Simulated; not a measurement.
SiBi2O5:
```cif
data_Bi8O20Si4
_chemical_formula_sum 'Si4 Bi8 O20'
_space_group_name_H-M_alt 'Cmcm'
_space_group_IT_number 63
_space_group_name_Hall '-C 2c 2'
_cell_length_a 15.32189
_cell_length_b 5.55406
_cell_length_c 5.35822
_cell_angle_alpha 90.000
_cell_angle_beta 90.000
_cell_angle_gamma 90.000
loop_
_atom_site_label
_atom_site_type_symbol
_atom_site_symmetry_multiplicity
_atom_site_Wyckoff_symbol
_atom_site_fract_x
_atom_site_fract_y
_atom_site_fract_z
_atom_site_occupancy
Si1 Si 4 c 0.00000 0.31941 0.25000 1
Bi1 Bi 8 g 0.33446 0.28464 0.25000 1
O1 O 8 e 0.25079 0.00000 0.00000 1
O2 O 8 g 0.09169 0.17377 0.25000 1
O3 O 4 b 0.00000 0.50000 0.00000 1
```
(The calculation used a cell of 16 atoms; values per cell refer to that cell.)

Relaxed at zero pressure with DFT-PBE with PAW potentials.

### Question
The volume is raised by 9 % and shape and atoms relax at that volume. What pressure results, and how do the axes share the change?

### Answer
-6.2 GPa; a 3.8 %, b 2.3 %, c 2.7 %; the energy rises by 28 meV/atom.

### Question
The gap sampled on the k-mesh is 2.76 eV before. And after?

### Answer
2.70 eV.

### Question
Give the new structure.

### Answer

Space group Cmcm (No. 63); a = 15.8989 Å, b = 5.6796 Å, c = 5.5040 Å, α = β = γ = 90.00°

```tsv
atom	site	symmetry	x	y	z
Si	4c	m2m	0.0000	0.3238	0.2500
Bi	8g	..m	0.3333	0.3012	0.2500
O	8e	2..	0.2477	0.0000	0.0000
O	8g	..m	0.0885	0.1756	0.2500
O	4b	2/m..	0.0000	0.5000	0.0000
```

The phase is kept; no other phase was compared at this pressure.

The start of the workflow was typed in or built on a structure type; neither database checked (COD, Materials Project) lists it. Its standing as an ambient phase is unchecked. Symmetry was held in the PBE relaxation; its stability against distortions is not shown here. Spin–orbit coupling is left out wherever it is not named.

Potentials: the earlier of the program's two PAW sets.
